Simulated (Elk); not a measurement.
**ScHg (Pm-3m), nesting function: input and output**

Method: LDA, all-electron APW+lo in Elk 11.2.3 with local patches, scalar-relativistic.

The folder already holds the converged ground state and the states on this k mesh.

The species files are Elk's own with the sphere radii set to Hg 2.8, Sc 2.4 bohr.

Command line:

```sh
OMP_NUM_THREADS=1 elk
```

Input:

```
tasks
  105
  10

xctype
  3

rgkmax
  7.5

gmaxvr
  14.0

lmaxapw
  9

lmaxo
  7

lmaxi
  2

nrmtscf
  1.5

lradstp
  4

nempty
  15

epspot
  1e-06

epsengy
  0.0001

maxscl
  150

swidth
  0.007

lorbcnd
  .true.

nxlo
  3

sppath
  './'

avec
  6.57624691370 0.00000000000 0.00000000000
  0.00000000000 6.57624691370 0.00000000000
  0.00000000000 0.00000000000 6.57624691370

atoms
  2
  'Sc.in'
  1
  0.500000000000 0.500000000000 0.500000000000   0.000 0.000 0.000
  'Hg.in'
  1
  0.000000000000 0.000000000000 0.000000000000   0.000 0.000 0.000

ngridk
  16 16 16

wplot
  120 100 1
  -0.3 0.3
```

The program printed:

```
| Elk code version 11.2.3 started |

| Current task : 105 |

Info(findsymcrys): atomic basis shift (lattice) :
  0.5000000000      0.5000000000      0.5000000000
See GEOMETRY.OUT for new atomic positions

Info(nesting):
 Nesting function N(q) written to NEST3D.OUT for plotting

 Total integrated nesting per unit volume written to NESTING.OUT

| Current task : 10 |

Info(writedos):
 Total density of states written to TDOS.OUT

 Partial density of states written to PDOS_Sss_Aaaaa.OUT
 for all species and atoms

 Spin-quantisation axis :    0.000000000       0.000000000       1.000000000

 Eigenvalues of a random matrix symmetrised with the site
 symmetries in the Yₗₘ basis written to ELMIREP.OUT for all
 species and atoms. Degenerate eigenvalues correspond to
 irreducible representations of each site symmetry group

 Interstitial density of states written to IDOS.OUT

 Fermi energy is at zero in plots

 DOS units are states/Hartree/unit cell

| Elk code stopped |
```

The tasks finished; they iterate nothing.

### Nesting function

Nesting function of a metal, sum over k of delta(e_k) delta(e_k+q) on the k mesh with Fermi-Dirac deltas of the line width, over its zone mean.

```json
{
 "Line width": "0.1905 eV"
}
```

```csv
line,part,nesting
Gamma-X,0.25,1.328
Gamma-X,0.5,1.235
Gamma-X,0.75,1.149
Gamma-X,1,1.11
X-M,0,1.11
X-M,0.25,1.074
X-M,0.5,1.012
X-M,0.75,0.9451
X-M,1,0.9082
M-Gamma,0,0.9082
M-Gamma,0.25,0.9804
M-Gamma,0.5,1.115
M-Gamma,0.75,1.251
Gamma-R,0.25,1.192
Gamma-R,0.5,1
Gamma-R,0.75,0.7795
Gamma-R,1,0.6972
R-X,0,0.6972
R-X,0.25,0.7488
R-X,0.5,0.8954
R-X,0.75,1.032
R-X,1,1.11
R-M,0,0.6972
R-M,0.25,0.7205
R-M,0.5,0.7893
R-M,0.75,0.8457
R-M,1,0.9082
```

Caveats: no spin-orbit coupling on heavy atoms; this read-out of Elk was held against a second program or published values on a few crystals only; spectra summed at the mesh points alone.

Time and hardware: 27 s on 1 thread of Arm Neoverse V2, with other jobs on the host, peak memory 0.12 GiB.
